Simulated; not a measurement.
Task: CaC2 (MoSi2 or CaC2 type, space group No. 139) is relaxed with DFT-r²SCAN with PAW potentials. What lattice parameters of the conventional cell result?

Result: a = 3.866 Å, c = 6.393 Å.

Task: Give the free coordinates with the occupied sites.

Result: In one choice of origin and axes:

```json
[
 {"atom": "Ca", "site": "2a", "symmetry": "4/mmm", "x": "0.0000", "y": "0.0000", "z": "0.0000"},
 {"atom": "C", "site": "4e", "symmetry": "4mm", "x": "0.0000", "y": "0.0000", "z": "0.4021"}
]
```

Task: Is it a metal or does it have a gap at this level?

Result: A gap of 1.66 eV, indirect.

Space group I4/mmm (MoSi2 or CaC2 type). The first step of the workflow began from a Materials Project structure, measured or hypothetical; the Crystallography Open Database copy checked does not list it. COD files the formula under space group No. 2. Its standing as an ambient phase is unchecked. The r²SCAN relaxation kept the symmetry of its start; its stability against distortions is not shown here.

Potentials: the later of the program's two PAW sets.
